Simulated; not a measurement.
**CrGe8Mo3: balancing the decomposition**

Theory: DFT PBE, scalar-relativistic, plane waves, PAW. All cells share a 420 eV cutoff and Γ-centred k meshes spaced at most about 0.3 Å⁻¹ (about 0.25 or finer for metals, 2π included). No spin polarisation.

The zero of energy is the elements' standard structures at the same level; no fitted shifts are applied.

All energies are static (0 K, no zero-point motion).

A trial structure of CrGe8Mo3 (reached from: Cr/Mo ordered on a cell of Ge2Mo; relaxed: space group Cmmm (No. 65), a = 4.689 Å, b = 8.241 Å, c = 9.370 Å) has a formation energy of -0.080 eV/atom. At its composition the lowest mixture among the elements and 8 reference phases computed alike (others may be missing) consists of these:

```json
{"phase": "Ge (solid)", "source": "element", "ΔE_f (eV/atom)": "-0.003"}
{"phase": "Cr3Ge (Pm-3n)", "source": "Materials Project", "ΔE_f (eV/atom)": "-0.110"}
{"phase": "Ge2Mo (Pnma)", "source": "COD", "ΔE_f (eV/atom)": "-0.162"}
```

The lowest database cell of Ge (-0.003) lies slightly below the reference, hence the non-zero entry.

Problem. Write the balanced decomposition and find its energy per atom, per formula unit and per mole of formula units.

Solution. Balancing Cr, Ge and Mo gives 3 CrGe8Mo3 → 5 Ge + Cr3Ge + 9 Ge2Mo. The left side holds 36 atoms, and the products take 5/36 (Ge), 4/36 (Cr3Ge) and 27/36 (Ge2Mo) of them. The mixture therefore lies at 5/36 × (-0.003) + 4/36 × (-0.110) + 27/36 × (-0.162) = -0.134 eV/atom. The reaction energy is -0.134 − (-0.080) = -0.054 eV/atom. Times 12 atoms that is -0.648 eV per CrGe8Mo3, and times 96.485 it is -63 kJ per mole of CrGe8Mo3. Decomposition is downhill, so the trial structure is unstable against this mixture.
